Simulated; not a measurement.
**Two-dimensional Au, first-principles data**

Au:
```
CELL_PARAMETERS angstrom
      4.47463     0.00000     0.00000
     -2.23732     3.87515     0.00000
      0.00000     0.00000    26.00000
ATOMIC_POSITIONS crystal
  Au 0.33333 0.66667 0.50000
  Au 0.66667 0.33333 0.50000
```
The layer is periodic in x and y and isolated along z.

Method: the unnamed program at the PBE level (PAW). Lattice and atoms are relaxed at this level; other levels are named.

Structure:

```json
{
  "In-plane lattice": "a = 4.475 Å",
  "distance_between_the_outermost_nuclei": "0.00 Å"
}
```

Electronic structure:

```json
{
  "electronic_character": "metallic",
  "work_function": "5.84 eV",
  "Gap with spin–orbit coupling": "not settled: 0.07 eV between filled and empty states on a 12 × 12 k-mesh, which may miss a band overlap"
}
```

Phonons:

```json
{
 "highest_zone_centre_frequency": "161 cm⁻¹",
 "Dynamical stability at Γ": "no clearly imaginary mode"
}
```

Space group P6/mmm (flat honeycomb-type). The layer was typed in or built on a layer type; whether it exists free-standing was not checked. It is flat by the symmetry kept. Symmetry was held in the PBE relaxation. As this level gives no gap, phonon frequencies hold no LO–TO term and depend on the k-mesh and smearing (Fermi–Dirac, 0.1 eV here). Spin–orbit coupling is left out wherever it is not named.

Potentials: the later of the program's two PAW sets.
